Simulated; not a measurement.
In2Au:
```
CELL_PARAMETERS angstrom
      0.00000     3.34538     3.34538
      3.34538     0.00000     3.34538
      3.34538     3.34538     0.00000
ATOMIC_POSITIONS crystal
  In 0.75000 0.75000 0.75000
  In 0.25000 0.25000 0.25000
  Au 0.00000 0.00000 0.00000
```

Relaxed with PBE. Special points in fractions of this cell's reciprocal vectors: Γ (0.000, 0.000, 0.000); X (0.500, 0.000, 0.500); U (0.625, 0.250, 0.625); K (0.375, 0.375, 0.750); L (0.500, 0.500, 0.500); W (0.500, 0.250, 0.750).

List the band energies nearest the Fermi level at these points for PBE in a plane-wave PAW code.

In eV from the Fermi level; about four levels below and three above (degenerate sets whole), none deeper than 8.9 eV; points with the same levels are listed once.

```json
[
 {"k": "Γ", "below": "-5.21 -5.21 -5.21 -4.47 -4.47 -0.11", "above": "2.90 2.90 2.90"},
 {"k": "X", "below": "-4.02 -1.61 -1.61 -0.55", "above": "2.37 8.42 8.42"},
 {"k": "U", "below": "-4.45 -4.08 -3.14 -0.94", "above": "0.87 4.21 6.14"},
 {"k": "L", "below": "-4.99 -4.99 -4.47 -4.47 -4.39", "above": "0.91 0.91 1.33"},
 {"k": "W", "below": "-4.27 -3.70 -3.70 -1.88", "above": "3.34 3.34 4.77"}
]
```

Space group Fm-3m (fluorite or antifluorite type). The workflow started from a Materials Project entry (that database holds measured and hypothetical structures alike); the Crystallography Open Database files this formula in space group No. 225, but the cells were not matched. Whether it is the stable phase at ambient conditions was not checked. The PBE relaxation kept the symmetry of its start; its stability against distortions is not shown here. Spin–orbit coupling is left out wherever it is not named.

Potentials: the earlier of the program's two PAW sets.
